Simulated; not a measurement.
HgSe:
```
HgSe
1.0
    0.00000     3.09161     3.09161
    3.09161     0.00000     3.09161
    3.09161     3.09161     0.00000
Se Hg
1 1
Cartesian
  4.63741   4.63741   4.63741
  0.00000   0.00000   0.00000
```

Relaxed with r²SCAN. Special points in fractions of this cell's reciprocal vectors: Γ (0.000, 0.000, 0.000); X (0.500, 0.000, 0.500); U (0.625, 0.250, 0.625); K (0.375, 0.375, 0.750); L (0.500, 0.500, 0.500); W (0.500, 0.250, 0.750).

Q: List the band energies nearest the Fermi level at these points for the unnamed program at the r²SCAN with spin–orbit coupling level (PAW).

A: In eV from the Fermi level; about four levels below and three above (degenerate sets whole), none deeper than 8.9 eV; points with the same levels are listed once.

| k | below | above |
|---|---|---|
| Γ | 0.00 0.00 0.00 0.00 | 4.89 4.89 6.30 6.30 6.30 6.30 |
| X | -2.27 -2.27 -2.26 -2.26 | 2.91 2.91 3.30 3.30 |
| U | -2.89 -2.72 -1.90 -1.83 | 3.03 3.12 4.69 4.70 |
| L | -1.09 -1.09 -0.91 -0.91 | 1.30 1.30 6.21 6.21 |
| W | -2.78 -2.52 -2.42 -2.32 | 3.59 3.78 5.30 |

Space group F-43m (zinc blende). The r²SCAN relaxation kept the symmetry of its start; of distortions, only those at the zone centre were tested. The Fermi level of a semimetal is unsure by some 0.05 eV on such meshes.

Potentials: the later of the program's two PAW sets.
